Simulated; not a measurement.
GaN in P6₄22

```cif
data_Ga3N3
_chemical_formula_sum 'Ga3 N3'
_space_group_name_H-M_alt 'P6422'
_space_group_IT_number 181
_space_group_name_Hall 'P 64 2 (0 0 2)'
_cell_length_a 3.11189
_cell_length_b 3.11189
_cell_length_c 7.35096
_cell_angle_alpha 90.000
_cell_angle_beta 90.000
_cell_angle_gamma 120.000
loop_
_atom_site_label
_atom_site_type_symbol
_atom_site_symmetry_multiplicity
_atom_site_Wyckoff_symbol
_atom_site_fract_x
_atom_site_fract_y
_atom_site_fract_z
_atom_site_occupancy
Ga1 Ga 3 d 0.50000 0.00000 0.50000 1
N1 N 3 c 0.50000 0.00000 0.00000 1
```

**Question.** Do the factor-group analysis of the Γ-point phonons.

**Answer.** Point group 622, 6 atoms in the primitive cell, 18 modes. Γ = 2A2 + 2B1 + 2B2 + 4E1 + 2E2. Acoustic: A2 + E1. IR active: A2 + 3E1. Raman active: 3E1 + 2E2. Silent: 2B1 + 2B2. (Labels as in phonopy's character tables, standard setting.)

Cell and atoms are relaxed ones (r2SCAN+D4, not spin-polarised). This is a model phase: the elements were set into a structure type, and it need not exist. By spglib and pymatgen, symprec 0.01 Å.
